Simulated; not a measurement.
Si (P6_3/mmc), relaxed and computed with several functionals (plane waves, PAW).

```
functional  a (Å)  c (Å)  V (Å³/atom)  gap (eV)  B₀ by P(V) fit (GPa)
----------  -----  -----  -----------  --------  --------------------
r²SCAN      3.832  6.341        20.16      0.61                  96.7
LDA           ___    ___          ___       ___                   ___
HSE06       3.833  6.326        20.12      0.96                  98.1
```

### Question
Fill in the missing entries.

### Answer

- LDA, a (Å): 3.802
- LDA, c (Å): 6.289
- LDA, V (Å³/atom): 19.68
- LDA, gap (eV): 0.27
- LDA, B₀ by P(V) fit (GPa): 96.5

Not the usual ambient phase: Si, P6_3/mmc (Si on 4f). All cells were relaxed under the symmetry of their starts (and spin orders); stability against distortions was not tested throughout.

Potentials: the earlier of the program's two PAW sets. The files were generated under PBE; for other functionals the program regenerates the frozen cores, and for LDA and PBEsol the local potential too.

The program is a plane-wave DFT code.
